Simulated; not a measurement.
# Relaxation: MgTl

Run with:

```bash
dft run input.yaml --threads 2 --pin off --max-ram 2560MiB --backend cpu --events-out ev --progress --plain --runs-dir out
```

The input file (plane waves):

```yaml
crystal:
  lattice:
    - [3.61807892, 0.00401993, 0.00463471]
    - [0.00401993, 3.61347978, -0.00473937]
    - [0.00463471, -0.00473937, 3.64744393]
  atoms:
    - { symbol: Mg, position: [0.014155, 0.996431, 0.014279] }
    - { symbol: Tl, position: [0.518135, 0.538964, 0.468332] }
kpoints:
  mp_grid: { grid: [5, 5, 5], shift: [0.5, 0.0, 0.5] }
magnetization:
  spin_polarized: false
scf:
  occupations: { method: fermi_dirac, width: 0.1153 }
  lower_state_search: "off"
hamiltonian:
  pseudopotentials: { kind: paw }
  xc: r2scan
basis:
  ecutwfc: 500
  fft_grid_basis: typed
relax:
  max_steps: 40
  cell: { p_target: 0.0 }
  f_tol: 0.03
output:
  forces: true
  stress: true
  eigenvalues: true
  bader: true
  populations: true
  elf: true
  write_potential: true
  volumetric_format: npy
  dos:
    e_range: [-12, 8]
    de: 0.05
    projected: { site_lists: { Mg: [Mg], Tl: [Tl] } }
checkpoint:
  read: saved_state
```

Origin of the cell: a known structure type with other elements, at an estimated volume, so it need not be a known compound.

The saved state is a converged single point of the same cell.

Steps («new basis» is an SCF on plane waves selected anew at the same cell):

```json
{"step": "1", "ΔF (meV/atom)": "0.0", "max force component (eV/Å)": "0.335", "P (GPa)": "0.87", "volume (Å³)": "47.69", "SCF iterations": "5", "step was": "accepted"}
{"step": "2", "ΔF (meV/atom)": "-40.1", "max force component (eV/Å)": "0.086", "P (GPa)": "0.01", "volume (Å³)": "48.07", "SCF iterations": "8", "step was": "accepted"}
{"step": "3", "ΔF (meV/atom)": "-56.3", "max force component (eV/Å)": "0.035", "P (GPa)": "0.64", "volume (Å³)": "47.47", "SCF iterations": "8", "step was": "accepted"}
{"step": "4", "ΔF (meV/atom)": "-56.5", "max force component (eV/Å)": "0.007", "P (GPa)": "-0.14", "volume (Å³)": "48.20", "SCF iterations": "6", "step was": "accepted"}
{"step": "5", "ΔF (meV/atom)": "-55.6", "max force component (eV/Å)": "0.001", "P (GPa)": "-0.64", "volume (Å³)": "48.98", "SCF iterations": "5", "step was": "rejected"}
{"step": "6", "ΔF (meV/atom)": "-57.3", "max force component (eV/Å)": "0.002", "P (GPa)": "-0.01", "volume (Å³)": "48.13", "SCF iterations": "10", "step was": "accepted"}
{"step": "7", "ΔF (meV/atom)": "-57.3", "max force component (eV/Å)": "0.002", "P (GPa)": "-0.01", "volume (Å³)": "48.13", "SCF iterations": "6", "step was": "new basis"}
```

Step 1, with forces in eV/Å:

```xyz
2
Lattice="3.618 0.004 0.005 0.004 3.613 -0.005 0.005 -0.005 3.647" Properties=species:S:1:pos:R:3:forces:R:3 pbc="T T T" step=1
Mg    0.055    3.601    0.047    0.032    0.283   -0.335
Tl    1.879    1.947    1.708   -0.032   -0.283    0.335
```

Step 2, with forces in eV/Å:

```xyz
2
Lattice="3.723 0.004 0.007 0.004 3.477 -0.007 0.007 -0.006 3.714" Properties=species:S:1:pos:R:3:forces:R:3 pbc="T T T" step=2
Mg    0.063    3.511   -0.017    0.006    0.086   -0.079
Tl    1.929    1.827    1.803   -0.006   -0.086    0.079
```

Step 3, with forces in eV/Å:

```xyz
2
Lattice="3.786 0.003 0.008 0.004 3.300 0.003 0.008 0.004 3.800" Properties=species:S:1:pos:R:3:forces:R:3 pbc="T T T" step=3
Mg    0.065    3.354   -0.039   -0.004    0.013    0.035
Tl    1.959    1.716    1.882    0.004   -0.013   -0.035
```

Step 4, with forces in eV/Å:

```xyz
2
Lattice="3.784 0.003 0.008 0.003 3.353 0.001 0.008 0.002 3.799" Properties=species:S:1:pos:R:3:forces:R:3 pbc="T T T" step=4
Mg    0.064    3.410   -0.031    0.001    0.007   -0.004
Tl    1.959    1.741    1.870   -0.001   -0.007    0.004
```

Step 7, with forces in eV/Å:

```xyz
2
Lattice="3.798 0.001 0.006 0.002 3.327 0.001 0.006 0.002 3.809" Properties=species:S:1:pos:R:3:forces:R:3 pbc="T T T" step=7
Mg    0.063    3.386   -0.032    0.000    0.001    0.002
Tl    1.964    1.724    1.876    0.000   -0.001   -0.002
```

* Free energy lowered by: 57.3 meV/atom
* Volume change: 0.93 %
* Final pressure: -0.01 GPa
* Relaxation steps listed: 7
* Gap on the mesh: none (metal)

Caveats: no moments, though an odd count or open d shells may carry them; no spin-orbit coupling, though heavy elements are present; the k mesh is coarse if the cell is a metal.

Time: 74 s of wall time on 2 CPU thread(s) of a shared host, from a saved density.
